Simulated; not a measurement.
An input and the part of its output that reports the observables at the nuclei.

The cell is a COD entry, relaxed with PBE at fixed cell and then changed (atom 2 (Ta) replaced by As, ions relaxed).

```yaml
crystal:
  lattice:
    - [3.677, 0.0, 0.0]
    - [0.0, 6.217, 0.0]
    - [0.0, 0.0, 7.794]
  atoms:
    - { symbol: Ta, position: [0.5, 0.5, 0.5] }
    - { symbol: As, position: [0.5, 0.5, 0.0] }
    - { symbol: Ta, position: [0.0, 0.0, 0.5] }
    - { symbol: Ta, position: [0.0, 0.0, 0.0] }
    - { symbol: O, position: [0.9985793429, 0.6779739153, 0.5] }
    - { symbol: O, position: [0.0014206571, 0.3220260847, 0.5] }
    - { symbol: O, position: [0.0014206571, 0.6779739153, 0.0] }
    - { symbol: O, position: [0.9985793429, 0.3220260847, 0.0] }
    - { symbol: O, position: [0.5, 0.5, 0.75] }
    - { symbol: O, position: [0.5, 0.5, 0.25] }
    - { symbol: O, position: [0.5, 0.0, 0.5] }
    - { symbol: O, position: [0.5, 0.0, 0.0] }
    - { symbol: O, position: [0.0, 0.0, 0.75] }
    - { symbol: O, position: [0.0, 0.0, 0.25] }
kpoints:
  mp_grid: { grid: [6, 4, 3] }
scf:
  occupations: { method: fermi_dirac, width: 0.02 }
hamiltonian:
  xc: pbe
  pseudopotentials: { kind: paw, frozen_core: stored }
output:
  forces: true
  stress: true
  populations: true
  efg: { quadrupole_moments_barn: { Ta: 3.17, As: 0.311, O: -0.02558 } }
relax:
  f_tol: 0.02
  max_steps: 60
```

```sh
dft run input.yaml --threads 1 --pin off --max-ram 3072MiB --backend cpu --events-out ev --progress --plain --runs-dir out
```

The run relaxes the ions first, and the block belongs to the relaxed positions.

Of the output, the block on the nuclei alone is shown; the set-up, the SCF iterations, energies, forces and stress are cut. One atom of each set with nearly equal values is shown.

```
--- PAW observables at the nuclei: V_zz in 10²¹ V/m², potentials from the cell's mean, atoms counted from 1 ---
  atom   1  Ta V_zz =   +55.578484   η = 0.6279   by run symmetry: allowed   C_q = +4260.1052 MHz
            electrostatic potential = -14484.118193 V   contact ρ = none
  atom   2  As V_zz =    -5.950097   η = 0.1102   by run symmetry: allowed   C_q = -44.7444 MHz
            electrostatic potential = -4512.642841 V   contact ρ = none
  atom   3  Ta V_zz =   -41.564103   η = 0.7693   by run symmetry: allowed   C_q = -3185.8993 MHz
            electrostatic potential = -14487.344710 V   contact ρ = none
  atom   4  Ta V_zz =   -43.634212   η = 0.4832   by run symmetry: allowed   C_q = -3344.5736 MHz
            electrostatic potential = -14487.465977 V   contact ρ = none
  atom   5  O  V_zz =    +6.284144   η = 0.5964   by run symmetry: allowed   C_q = -3.8869 MHz
            electrostatic potential = -624.715882 V   contact ρ = none
  atom   7  O  V_zz =   +16.485550   η = 0.4138   by run symmetry: allowed   C_q = -10.1967 MHz
            electrostatic potential = -624.611101 V   contact ρ = none
  atom   9  O  V_zz =   +11.166258   η = 0.4816   by run symmetry: allowed   C_q = -6.9066 MHz
            electrostatic potential = -624.502110 V   contact ρ = none
  atom  11  O  V_zz =    -4.541331   η = 0.8714   by run symmetry: allowed   C_q = +2.8089 MHz
            electrostatic potential = -625.018993 V   contact ρ = none
  atom  12  O  V_zz =    -4.558831   η = 0.5201   by run symmetry: allowed   C_q = +2.8197 MHz
            electrostatic potential = -625.280669 V   contact ρ = none
  atom  13  O  V_zz =    +2.247443   η = 0.2722   by run symmetry: allowed   C_q = -1.3901 MHz
            electrostatic potential = -625.765722 V   contact ρ = none
```

The relaxation (5 steps) took 66 s of wall time (66 s of CPU time) and 0.67 GiB at its peak, on 1 thread of Intel Xeon Platinum 8488C (Sapphire Rapids) (x86_64; 8 cores open to the job, memory cap 3.0 GiB, no GPU), a shared host with a load of 0.4 a core.

The substituted crystal keeps its parent's cell, where the PBE pressure is 7 GPa (principal stresses up to 17 GPa in size), so it isn't the equilibrium cell of PBE. With no gap above 0.1 eV, as in a metal, the gradients can converge slowly in k. Without spin–orbit coupling the gradients at and beside Ta can be off by some per cent, at some sites by more.
